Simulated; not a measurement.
## Solid C4H5N3: from lattice energy to sublimation

Computed with DFT PBE+D3(BJ), scalar-relativistic, plane waves, PAW.

Settings: cutoff 420 eV, Γ-centred mesh 4×4×4 on the computed 24-atom cell, Gaussian smearing of 0.02 eV; no spin polarisation.

Relaxed primitive cell: a = 5.22 Å, b = 7.71 Å, c = 6.39 Å, α = 90.00°, β = 114.12°, γ = 90.00°.

The relaxed cell holds 2 C4H5N3 at 117.2 Å³ each. Per molecule the crystal lies 1.1857 eV below the molecule frozen in its crystal shape, and that shape lies 0.0257 eV above the relaxed free molecule.

Question: Put the lattice energy together, estimate the enthalpy of sublimation and the cohesive energy density, and say what binds the crystal.

Answer: E_latt = −1.1857 + 0.0257 = -1.1600 eV = -111.9 kJ/mol: the molecule pays 2.2 % of its binding as strain. For rigid molecules with classical lattice modes the gas has 3 RT of translation and rotation plus RT of pV, the crystal 6 RT in its lattice modes, so ΔH_sub ≈ −E_latt − 2RT = 111.9 − 5.0 = 106.9 kJ/mol at 298 K (a solid that melts lower is measured colder, with a smaller RT term). The cohesive energy density is −E_latt per molar volume, 111.9 kJ/mol / 70.6 cm³/mol = 1586 MPa, and its root, 40 MPa^½, is the solid's counterpart of a solubility parameter (the liquid's is smaller). The D3 term adds -0.616 eV between molecules, 52 % of the binding at this geometry; electrostatics, hydrogen bonds or charge transfer in the functional itself give the rest. The share depends on the functional that the correction is paired with. The Kohn–Sham gap is 5.12 eV in the free molecule, 5.15 eV in the molecule frozen in its crystal shape and 4.30 eV on the crystal's mesh. From the frozen molecule to the crystal it shows a narrowing, by band width and the neighbours' field; the polarisation that lowers true ionisation gaps in solids isn't in these levels.

Quantum lattice modes, thermal expansion and changes of the internal vibrations are left out, each worth up to a few kJ/mol.

Cost: 3 runs of about 5.7 core-minutes in all, on Arm Neoverse V2 (shared hosts).